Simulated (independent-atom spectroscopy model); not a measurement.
**Cs₂InI₆O₁₈: ion backscattering**

Material: Cs₂InI₆O₁₈, density 4.729 g/cm³ (from a DFT-relaxed cell). Calculated for a thin film: kinematic factor at the mean atomic weight, Rutherford cross section in the laboratory frame with L'Ecuyer screening, area = atoms × cross section. Energy loss, isotope splitting and nuclear resonances are left out, resolution is ideal, and atoms about as light as the ion give no peak.

Input settings:

```yaml
task: "rbs"
elements: ["Cs", "In", "I", "O"]
counts: [2, 1, 6, 18]
density: 4.729   # g/cm^3
ion: "He"
ion_energy: 1.0   # MeV
scattering_angle: 150   # deg
```

Conditions: 1 MeV ⁴He ions, scattering angle 150°.

```tsv
energy (keV)	assignment	relative intensity	kinematic factor	cross section (b/sr)
385	O	6.2	0.3848	0.340
878	In	14.3	0.8780	14.0
889	I	100.0	0.8889	16.4
894	Cs	35.9	0.8937	17.6
```

Q: How do the shares of the listed intensity compare with the atomic fractions?

A: I: 64.0 % of the intensity, 22.2 % of the atoms; Cs: 22.9 % of the intensity, 7.4 % of the atoms; In: 9.1 % of the intensity, 3.7 % of the atoms; O: 4.0 % of the intensity, 66.7 % of the atoms. The Rutherford cross section grows roughly as Z².
